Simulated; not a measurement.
BP in space group Pm-3n (No. 223; B on 6c, P on 6d) under volume change, PBE in a plane-wave PAW code, scaled uniformly.

| V (Å³/atom) | E − E(relaxed) (meV/atom) | P (GPa) | gap on the k-mesh (eV) |
|---|---|---|---|
| 13.272 | 52.5 | 13.81 | 0.47 |
| 13.710 | 22.2 | 8.53 | 0.53 |
| 14.147 | 5.3 | 3.96 | 0.58 |
| 14.585 | 0.0 | 0.00 | 0.63 |
| 15.022 | 4.8 | -3.43 | 0.68 |
| 15.460 | 18.3 | -6.40 | 0.72 |
| 15.898 | 39.4 | -8.97 | 0.76 |

Q: What does a third-order Birch–Murnaghan fit give for V₀, B₀ and B′?

A: V₀ = 14.59 Å³/atom, B₀ = 123 GPa, B′ = 3.8.

Q: How does the gap respond to pressure near equilibrium?

A: dE_g/d ln V ≈ 1.6 eV, so dE_g/dP = −(dE_g/d ln V)/B₀ ≈ -13 meV/GPa (for the gap sampled on this mesh).

The start of the workflow was typed in or built on a structure type; neither database checked (COD, Materials Project) lists it. It is not the phase usual at ambient conditions (space group No. 216). The cell was relaxed with PBE under the symmetry of its start; whether a distortion lowers the energy is not shown.

Potentials: the later of the program's two PAW sets.
